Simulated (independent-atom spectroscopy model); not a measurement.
## Photoelectron survey of CeCoSi

Material: CeCoSi, density 6.807 g/cm³ (from a DFT-relaxed cell). Simulated without chemical shifts from Dirac-Slater cross sections, dipole angular factors and TPP-2M paths; analyser transmission is flat. The TPP-2M gap parameter is set to 0, which shortens the paths if the solid is an insulator. At this photon energy non-dipole terms are ignored and TPP-2M is extrapolated. Listed are full shells bound by more than 14 eV, with kinetic energy above 150 eV and area above 1 % of the strongest (a doublet is listed only if both partners pass the cuts on binding and kinetic energy, and then whole if its stronger partner passes 1 %); Auger lines and the 2s levels of N, O and F are left out, and shallow levels are bands in real solids.

Conditions: photon energy 9251.7 eV, 45° between source and analyser.

| binding energy (eV) | assignment | relative intensity |
| --- | --- | --- |
| 17.0 | Ce 5p3/2 | 1.1 |
| 19.8 | Ce 5p1/2 | 0.69 |
| 101.0 | Co 3s | 1.8 |
| 109.0 | Ce 4d | 4.3 |
| 149.7 | Si 2s | 1.1 |
| 206.5 | Ce 4p3/2 | 7.3 |
| 223.2 | Ce 4p1/2 | 4.4 |
| 291.0 | Ce 4s | 5.0 |
| 778.1 | Co 2p3/2 | 6.1 |
| 793.2 | Co 2p1/2 | 3.3 |
| 883.8 | Ce 3d5/2 | 11.9 |
| 902.4 | Ce 3d3/2 | 8.7 |
| 925.1 | Co 2s | 11.8 |
| 1187.0 | Ce 3p3/2 | 31.6 |
| 1274.0 | Ce 3p1/2 | 18.6 |
| 1436.0 | Ce 3s | 19.0 |
| 1839.0 | Si 1s | 13.9 |
| 5723.0 | Ce 2p3/2 | 100.0 |
| 6164.0 | Ce 2p1/2 | 54.1 |
| 6548.0 | Ce 2s | 35.2 |
| 7709.0 | Co 1s | 41.5 |

Question: How do the shares of the listed intensity compare with the atomic fractions?

Answer: Ce: 79.2 % of the intensity, 33.3 % of the atoms; Co: 16.9 % of the intensity, 33.3 % of the atoms; Si: 3.9 % of the intensity, 33.3 % of the atoms. Subshell cross sections and mean free paths differ from peak to peak.
